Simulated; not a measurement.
SiMo3 in space group Fm-3m (No. 225; Si on 4a, Mo on 4b, Mo on 8c) at seven volumes, plane-wave PAW PBEsol, scaled uniformly. One row is withheld.

| V (Å³/atom) | P (GPa) |
|---|---|
| 13.164 | 29.64 |
| 13.598 | 18.19 |
| 14.032 | 8.39 |
| 14.466 | 0.00 |
| 14.900 | -7.17 |
| 15.334 | ? |
| 15.767 | -18.50 |

Task: Fit the shown pressures and predict the withheld one.

Result: Third-order Birch–Murnaghan: P = (3/2)B₀(x^(7/2) − x^(5/2))[1 + (3/4)(B′ − 4)(x − 1)] with x = (V₀/V)^(2/3). Least squares on the six rows gives V₀ = 14.466 Å³/atom, B₀ = 257.6 GPa, B′ = 4.21. At V = 15.334, x = 0.9619 and P = -13.28 GPa. The run itself gave -13.28 GPa.

The cell is a constructed one: a structure type filled with these elements; neither database checked (COD, Materials Project) lists it. COD files the formula under space group No. 223. Its standing as an ambient phase is unchecked. The PBEsol relaxation kept the symmetry of its start; its stability against distortions is not shown here. No spin polarisation was allowed.

Potentials: the earlier of the program's two PAW sets. The files were generated under PBE; for other functionals the program regenerates the frozen cores, and for LDA and PBEsol the local potential too.
